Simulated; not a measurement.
BaF$_{2}$ (fluorite, Fm-3m) at seven volumes, HSE06 in a plane-wave PAW code, scaled uniformly. One row is withheld.

```
V (Å³/atom)  P (GPa)  gap on the k-mesh (eV)
-----------  -------  ----------------------
18.135          6.80                    9.20
18.733             ?                       ?
19.331          1.89                    8.91
19.929          0.01                    8.76
20.527         -1.58                    8.62
21.125         -2.91                    8.48
21.723         -4.03                    8.35
```

Q: Fit the shown pressures and predict the withheld one.

A: Third-order Birch–Murnaghan: P = (3/2)B₀(x^(7/2) − x^(5/2))[1 + (3/4)(B′ − 4)(x − 1)] with x = (V₀/V)^(2/3). Least squares on the six rows gives V₀ = 19.931 Å³/atom, B₀ = 57.45 GPa, B′ = 4.76. At V = 18.733, x = 1.0422 and P = 4.13 GPa. The run itself gave 4.13 GPa.

Q: Do the same for the gap.

A: A parabola in y = ln(V/V₀) gives E_g = 8.76 + (-4.7)y + (-1)y² eV; at y = -0.0620 that is 9.05 eV. The run gave 9.06 eV.

The HSE06 relaxation kept the symmetry of its start. Scalar-relativistic: spin–orbit coupling is off unless named, which matters more the heavier the elements.

Potentials: the earlier of the program's two PAW sets. The files were generated under PBE; for other functionals the program regenerates the frozen cores, and for LDA and PBEsol the local potential too.
